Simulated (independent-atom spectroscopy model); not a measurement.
Model calculation of the angle-resolved photoelectron peak ratio of a uniform film on a substrate, with effective attenuation lengths from TPP-2M inelastic mean free paths (nominal band gaps) corrected for elastic scattering by the single-scattering albedo, Dirac-Hartree-Slater cross sections, magic-angle geometry in the dipole approximation. Angles are from the surface normal. Film Pd (11.76 g/cm³) on GaAs (5.32 g/cm³), photon energy 1486.7 eV, peaks Pd 3d5/2 (film) and Ga 2p3/2 (substrate).

Attenuation lengths: 1.21 nm for the film peak in the film, 0.514 nm for the substrate peak in the film and 0.826 nm in the substrate.

Problem. The model is R = R∞·[1 − exp(−d/(L_f cos θ))]/exp(−d/(L_s cos θ)), with L_f and L_s the lengths of the film and substrate peaks in the film, and R∞ = 1.929 the ratio of the two bulk signals. How thick is the film?

```csv
emission angle (°),film/substrate ratio
0,76.6
10,81.8
20,101
30,147
40,275
```

Solution. d = 2.0 nm. At normal emission 1 − exp(−d/L_f) = 0.810 and exp(−d/L_s) = 0.0204, which gives R ≈ 76.6.
